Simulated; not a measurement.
TaN (rock salt, Fm-3m) at seven volumes, plane-wave PAW PBEsol, scaled uniformly. One row is withheld.

| V (Å³/atom) | P (GPa) |
|---|---|
| 9.524 | 41.49 |
| 9.838 | ? |
| 10.152 | 11.64 |
| 10.466 | 0.00 |
| 10.780 | -9.89 |
| 11.094 | -18.29 |
| 11.407 | -25.42 |

Question: Fit the shown pressures and predict the withheld one.

Answer: P = (3/2)B₀(x^(7/2) − x^(5/2))[1 + (3/4)(B′ − 4)(x − 1)] with x = (V₀/V)^(2/3). Least squares on the six rows gives V₀ = 10.466 Å³/atom, B₀ = 357 GPa, B′ = 4.42. At V = 9.838, x = 1.0421 and P = 25.33 GPa. The run itself gave 25.35 GPa.

The PBEsol relaxation kept the symmetry of its start; of distortions, only those at the zone centre were tested. No spin polarisation was allowed. Scalar-relativistic: spin–orbit coupling is off unless named, which matters more the heavier the elements.

Potentials: the earlier of the program's two PAW sets. The files were generated under PBE; for other functionals the program regenerates the frozen cores, and for LDA and PBEsol the local potential too.
